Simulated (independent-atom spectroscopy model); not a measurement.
Calculated: angle-resolved photoelectron peak ratio of a uniform film on a substrate, with effective attenuation lengths from TPP-2M inelastic mean free paths (nominal band gaps) corrected for elastic scattering by the single-scattering albedo, Dirac-Hartree-Slater cross sections, magic-angle geometry in the dipole approximation. Angles are from the surface normal. Film HfN (13.61 g/cm³) on Si (2.33 g/cm³), photon energy 1253.6 eV, peaks Hf 4d5/2 (film) and Si 2s (substrate).

Attenuation lengths: 1.24 nm for the film peak in the film, 1.30 nm for the substrate peak in the film and 2.33 nm in the substrate.

Q: The model is R = R∞·[1 − exp(−d/(L_f cos θ))]/exp(−d/(L_s cos θ)), with L_f and L_s the lengths of the film and substrate peaks in the film, and R∞ = 3.922 the ratio of the two bulk signals. How thick is the film?

| emission angle (°) | film/substrate ratio |
| --- | --- |
| 0 | 21.4 |
| 10 | 22.1 |
| 20 | 24.5 |
| 30 | 29.7 |
| 40 | 40.4 |
| 45 | 50.3 |
| 50 | 66.4 |
| 55 | 95.5 |

A: d = 2.4 nm. At normal emission 1 − exp(−d/L_f) = 0.856 and exp(−d/L_s) = 0.157, which gives R ≈ 21.4.
